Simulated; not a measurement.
Input file for the program:

Input:
```yaml
crystal:
  lattice:
    - [-2.2044709595, 2.2044709595, 5.1303228177]
    - [2.2044709595, -2.2044709595, 5.1303228177]
    - [2.2044709595, 2.2044709595, -5.1303228177]
  atoms:
    - { symbol: Ba, position: [0.6151271874, 0.6151271874, 0.0] }
    - { symbol: Si, position: [0.0009905383, 0.0009905383, 0.0] }
    - { symbol: Si, position: [0.3694002886, 0.8694002886, 0.5] }
    - { symbol: Si, position: [0.8694002886, 0.3694002886, 0.5] }
    - { symbol: Pd, position: [0.2617716971, 0.2617716971, 0.0] }
kpoints:
  mp_grid: { grid: [13, 13, 13] }
hamiltonian:
  xc: r2scan
  pseudopotentials: { kind: paw }
scf:
  occupations: { method: gaussian, width: 0.05 }
relax:
  f_tol: 0.01
  max_steps: 60
  cell: { stress_tol: 0.015 }
output: { eigenvalues: true }
```

Output (shortened):

```
Pseudopotential: Ba, paw, valence charge 10
Pseudopotential: Si, paw, valence charge 4
Pseudopotential: Pd, paw, valence charge 18
Functional definition: r2SCAN
Crystal: 5 atoms, lattice volume = 99.727 Å³
Basis set: ecut = 500 eV, 2495 PW (Γ), exchange–correlation on 180×180×180 points (64 copies of the dense FFT grid, shifted against one another)
Bands: 25, of which v1, the nominal top of the filled ones, is band 20 counted from 1 (19 counted from 0)
Symmetry: 8 space group operations
Space group: I4mm (ITA 107), of the structure as read, at distance tolerance 4.6e-5 Å
k-points: 196 of 2197 (time reversal used)
SCF iter   1: F=—  HF=-14869.786431 eV  |F-HF|=—  |Δ(HF+E_count)|=         —  Δρ=8.12e-3  dr2=9.95e-2  dr2_τ=2.88e-2  ethr=1.77e-3  ⟨swp⟩=7.2  Hψ=25877  notcnv=0
preconditioner: auto → Kerker (q_TF=auto, 2.343 Å⁻¹)
SCF iter   2: F=—  HF=-14869.898218 eV  |F-HF|=—  |Δ(HF+E_count)|=   1.12e-1  Δρ=4.72e-3  dr2=1.75e-2  dr2_τ=2.04e-3  ethr=2.49e-4  ⟨swp⟩=2.3  Hψ=10251  notcnv=0  defer=156
SCF iter   3: F=—  HF=-14869.896655 eV  |F-HF|=—  |Δ(HF+E_count)|=   1.56e-3  Δρ=2.27e-3  dr2=8.62e-3  dr2_τ=1.76e-4  ethr=4.37e-5  ⟨swp⟩=2.3  Hψ=7548  notcnv=0  defer=156
SCF iter   4: F=—  HF=-14869.895393 eV  |F-HF|=—  |Δ(HF+E_count)|=   1.26e-3  Δρ=4.74e-4  dr2=3.69e-4  dr2_τ=1.90e-5  ethr=2.15e-5  ⟨swp⟩=2.7  Hψ=8315  notcnv=0  defer=156
SCF iter   5: F=—  HF=-14869.895405 eV  |F-HF|=—  |Δ(HF+E_count)|=   1.20e-5  Δρ=1.72e-4  dr2=4.59e-5  dr2_τ=4.59e-7  ethr=9.24e-7  ⟨swp⟩=2.1  Hψ=7318  notcnv=0  defer=156
SCF iter   6: F=—  HF=-14869.895420 eV  |F-HF|=—  |Δ(HF+E_count)|=   1.47e-5  Δρ=4.53e-5  dr2=2.42e-6  dr2_τ=9.40e-8  ethr=1.15e-7  ⟨swp⟩=2.0  Hψ=7685  notcnv=0  defer=156
SCF iter   7: F=-14869.895420 eV  HF=-14869.895420 eV  |F-HF|=6.46e-9  |Δ(HF+E_count)|=   5.40e-8  Δρ=6.86e-6  dr2=7.11e-8  dr2_τ=3.84e-9  ethr=2.50e-10  ⟨swp⟩=8.0  Hψ=28463  notcnv=0
SCF 1 converged in 7 iterations: F = -14869.895420 eV  dr2 = 7.11e-8
relax step   1: F+E_penalty+E_count = -14869.89541958 eV  Δ(F+E_penalty+E_count) = +0.000e0 eV  max|allowed force component| = 1.543e-2 eV/Å  Δτ_max = 0.0000 Å  P = -0.019 GPa  Ω = 99.727 Å³  (7 SCF iters, dr2 threshold 1.00e-7 eV, accepted)
Crystal: 5 atoms, lattice volume = 99.706 Å³
iter 1 solved again at ethr=4.16e-8 eV; its pass at ethr=3.10e-3 eV (dr2=1.66e-5 eV) is discarded
SCF iter   1: F=—  HF=-14869.895425 eV  |F-HF|=—  |Δ(HF+E_count)|=         —  Δρ=1.08e-4  dr2=1.78e-5  dr2_τ=2.29e-5  ethr=4.16e-8  ⟨swp⟩=2.0  Hψ=26663  notcnv=0
preconditioner: auto → Kerker (q_TF=auto, 2.343 Å⁻¹)
SCF iter   2: F=—  HF=-14869.895444 eV  |F-HF|=—  |Δ(HF+E_count)|=   1.92e-5  Δρ=5.36e-5  dr2=4.45e-6  dr2_τ=4.27e-7  ethr=4.16e-8  ⟨swp⟩=2.0  Hψ=8407  notcnv=0
SCF iter   3: F=—  HF=-14869.895454 eV  |F-HF|=—  |Δ(HF+E_count)|=   1.01e-5  Δρ=2.82e-5  dr2=1.58e-6  dr2_τ=4.76e-8  ethr=1.11e-8  ⟨swp⟩=2.1  Hψ=6369  notcnv=0
SCF iter   4: F=—  HF=-14869.895454 eV  |F-HF|=—  |Δ(HF+E_count)|=   1.89e-7  Δρ=5.41e-6  dr2=5.74e-8  dr2_τ=2.70e-9  ethr=3.95e-9  ⟨swp⟩=2.0  Hψ=6804  notcnv=0
SCF iter   5: F=-14869.895454 eV  HF=-14869.895454 eV  |F-HF|=3.50e-9  |Δ(HF+E_count)|=  4.77e-10  Δρ=2.49e-6  dr2=1.24e-8  dr2_τ=4.61e-10  ethr=3.72e-11  ⟨swp⟩=4.1  Hψ=17851  notcnv=0
SCF 2 converged in 5 iterations: F = -14869.895454 eV  dr2 = 1.24e-8
relax step   2: F+E_penalty+E_count = -14869.89545426 eV  Δ(F+E_penalty+E_count) = -3.468e-5 eV  max|allowed force component| = 6.679e-3 eV/Å  Δτ_max = 0.0015 Å  P = +0.008 GPa  Ω = 99.706 Å³  energy of the carried Pulay correction = +5.622e-6 eV  (5 SCF …
Crystal: 5 atoms, lattice volume = 99.706 Å³
iter 1 solved again at ethr=6.49e-7 eV; its pass at ethr=3.10e-3 eV (dr2=2.60e-4 eV) is discarded
SCF iter   1: F=—  HF=-14869.895440 eV  |F-HF|=—  |Δ(HF+E_count)|=         —  Δρ=2.80e-6  dr2=1.19e-8  dr2_τ=1.24e-9  ethr=6.49e-7  ⟨swp⟩=3.0  Hψ=37421  notcnv=0
preconditioner: auto → Kerker (q_TF=auto, 2.343 Å⁻¹)
SCF iter   2: F=—  HF=-14869.895449 eV  |F-HF|=—  |Δ(HF+E_count)|=   9.13e-6  Δρ=1.93e-6  dr2=7.45e-9  dr2_τ=2.80e-10  ethr=2.99e-11  ⟨swp⟩=3.0  Hψ=11999  notcnv=0
SCF iter   3: F=—  HF=-14869.895449 eV  |F-HF|=—  |Δ(HF+E_count)|=  4.77e-10  Δρ=1.63e-6  dr2=3.44e-9  dr2_τ=2.76e-10  ethr=1.86e-11  ⟨swp⟩=2.5  Hψ=7492  notcnv=0
SCF iter   4: F=—  HF=-14869.895449 eV  |F-HF|=—  |Δ(HF+E_count)|=  3.71e-10  Δρ=7.45e-7  dr2=2.78e-10  dr2_τ=2.44e-10  ethr=8.59e-12  ⟨swp⟩=2.3  Hψ=7486  notcnv=0
SCF iter   5: F=—  HF=-14869.895449 eV  |F-HF|=—  |Δ(HF+E_count)|=  2.55e-11  Δρ=5.03e-7  dr2=9.13e-11  dr2_τ=3.16e-11  ethr=1.00e-12  ⟨swp⟩=2.1  Hψ=7084  notcnv=0
SCF iter   6: F=-14869.895449 eV  HF=-14869.895449 eV  |F-HF|=0.00e0  |Δ(HF+E_count)|=  2.18e-11  Δρ=4.46e-8  dr2=2.76e-12  dr2_τ=1.18e-13  ethr=1.00e-12  ⟨swp⟩=4.7  Hψ=22795  notcnv=0
SCF 3 converged in 6 iterations: F = -14869.895449 eV  dr2 = 2.76e-12
relax step   3: F+E_penalty+E_count = -14869.89544882 eV  Δ(F+E_penalty+E_count) = +5.444e-6 eV  max|allowed force component| = 6.715e-3 eV/Å  Δτ_max = 0.0000 Å  P = +0.008 GPa  Ω = 99.706 Å³  stress off target by 1.48e-2 GPa  SCF on the basis re-selected at …
basis re-selected at this cell: Δ(F+E_penalty+E_count) = +5.444e-6 eV, ΔP =  0.000 GPa vs the last step
the relaxation is at rest under the 8 symmetry operations that the run kept from its start: a minimum is not shown …
SCF converged after 6 iterations
Free energy (F): -14869.895449 eV
Harris-Foulkes:  -14869.895449 eV  (|F-HF|=0.00e0)
Internal energy: -14869.893198 eV  (E = F + TS)
E sigma→0 (E₀):  -14869.894323 eV
Entropy (-TS):   -0.002251 eV (-0.450 meV/atom)
Fermi energy:    11.103267 eV
--- Per-component energies (eV) ---
  E_band       = -286.652939
  E_kinetic    = 806.636855
  E_local      = -3440.253928  (includes V_loc(G=0)·N_el)
  E_nonlocal   = 344.472476
  E_hartree    = 1446.956247
  E_xc         = -474.598823
  E_vxc        = -534.359495  (∫ρ·V_xc dr)
  E_paw        = -10580.094981  (= ΣΔE_a)
  E_vpaw       = -388.038192  (= ΣTr[D̂ρ^β])
  E_aug_tail   = 0.000119  (compensation charges beyond the density's cutoff)
  E_vtau       = 30.976770  (kinetic-family band-sum trace: ∫τ·v_τ [+ j·A + Jᵃ·Aᵃ] dr)
  E_ewald      = -2972.400193
  E_core_change = -0.610970  (= ΣΔE_core)
  E_smearing   = -0.002251  (= −TS)
  E_closure    =  0.000000  (closes the sum)
  Σ components = -14869.895449   (vs F -14869.895449, Δ=0.00e0)
  [band-id]    e_kinetic+e_local+e_nonlocal+2·e_hartree+e_vxc+e_vpaw+e_augmentation_tail+e_vtau = -286.652900   (vs E_band -286.652939, Δ=3.92e-5)
--- Forces (eV/Å), atoms counted from 1 ---
  atom   1  Ba     0.00000000     0.00000000    -0.00671546
  atom   2  Si     0.00000000     0.00000000    -0.00082883
  atom   3  Si     0.00000000     0.00000000     0.00217791
  atom   4  Si     0.00000000     0.00000000     0.00217791
  atom   5  Pd     0.00000000     0.00000000     0.00318848
  max |Σ_I F_I| component: 1.64e-8 eV/Å
--- Stress (GPa, compression-positive) ---
        0.014767       0.000000       0.000000
        0.000000       0.014767       0.000000
        0.000000       0.000000      -0.004524
  P = ⅓ Tr σ = 0.0083 GPa (0.083 kbar)
--- Band table (eV; the first three rows and the last of 196) ---
  k-point 0: bands = ["-76.4731", "-41.3824", "-41.3824", "-41.2976", "-16.9576", "-2.1934", "-1.8053", "-1.8053", "-0.5420", "4.5095", "4.9361", "5.9756", "5.9756", "7.3756", "7.9116", "8.0561", "8.0595", "8.7268", "8.7268", "12.0211", "12.0211", "12.1709", …
  k-point 1: bands = ["-76.4731", "-41.3825", "-41.3825", "-41.2976", "-16.9548", "-2.1859", "-1.8817", "-1.8280", "-0.3883", "4.2989", "4.8622", "5.9465", "6.0574", "7.3442", "7.9238", "8.0332", "8.0642", "8.9463", "9.0485", "11.3330", "11.3386", "12.5161", …
  k-point 2: bands = ["-76.4731", "-41.3826", "-41.3826", "-41.2976", "-16.9471", "-2.1737", "-2.0192", "-1.8899", "-0.0159", "3.8481", "4.6423", "5.9750", "6.2347", "7.2306", "7.7540", "8.0667", "8.2246", "9.1346", "9.8715", "10.4302", "10.7369", "12.8160", …
  k-point 195: bands = ["-76.4731", "-41.3825", "-41.3824", "-41.2976", "-16.9523", "-2.7456", "-1.8599", "-1.8194", "0.7210", "3.9298", "4.2751", "6.2373", "6.2705", "6.6884", "7.3777", "8.0907", "8.4104", "8.8328", "11.0594", "12.2708", "12.7302", …
--- Relaxed structure (2 steps of the walk, 2 accepted, 1 SCFs on fresh bases) ---
  F+E_penalty+E_count = -14869.89544882 eV   max|allowed force component| = 6.715e-3 eV/Å   (the final SCF, on the basis selected at the relaxed cell)
  cell:  # Å, volume = 99.7059 Å³
    - [-2.204051634479345, 2.204051634479345, 5.131181820773391]
    - [2.204051634479345, -2.204051634479345, 5.131181820773391]
    - [2.204051634479345, 2.204051634479345, -5.131181820773391]
  atoms:
    - { symbol: Ba, position: [0.6151473352358257, 0.6151473352358257, 0.0] }
    - { symbol: Si, position: [0.0011382017959006337, 0.0011382017959006337, 0.0] }
    - { symbol: Si, position: [0.3692958461476544, 0.8692958461476543, 0.5] }
    - { symbol: Si, position: [0.8692958461476543, 0.3692958461476544, 0.5] }
    - { symbol: Pd, position: [0.261812770672965, 0.261812770672965, 0.0] }
```

Cost: roughly 3 core-minutes on shared cores.

The first step of the workflow began from a Materials Project structure, measured or hypothetical; the Crystallography Open Database copy checked does not list it. Whether it is the stable phase at ambient conditions was not checked. Symmetry was held in the r²SCAN relaxation; its stability against distortions is not shown here. No spin polarisation was allowed. Scalar-relativistic: spin–orbit coupling is off unless named, which matters more the heavier the elements.

Potentials: the later of the program's two PAW sets.

The program is a plane-wave DFT code.
